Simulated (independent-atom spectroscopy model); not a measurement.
# Si₅GeW₁₀: electron backscattering and penetration

Material: Si₅GeW₁₀, density 14.411 g/cm³ (from a DFT-relaxed cell). Monte Carlo simulation with 6000 electron tracks, free-atom Dirac elastic cross sections and the Joy-Luo stopping power; no straggling, secondaries or channelling.

Input settings:

```yaml
task: "sem"
elements: ["Si", "Ge", "W"]
counts: [5, 1, 10]
density: 14.411   # g/cm^3
beam_energy: [7, 10, 20]   # keV
tilt: 45   # deg
```

Beam tilt 45° from the normal.

| beam (keV) | backscatter coefficient | mean exit energy / beam energy | depth holding 99 % of tracks (nm) | median deposition depth (nm) | radius holding 90 % of exits (nm) |
| --- | --- | --- | --- | --- | --- |
| 7 | 0.51 | 0.77 | 130 | 35 | 70 |
| 10 | 0.54 | 0.78 | 230 | 59 | 120 |
| 20 | 0.53 | 0.79 | 660 | 180 | 350 |

Run: 1.0 s of CPU time on 1 thread of Intel(R) Xeon(R) Processor @ 2.60GHz (shared host), peak memory 0.87 GiB.
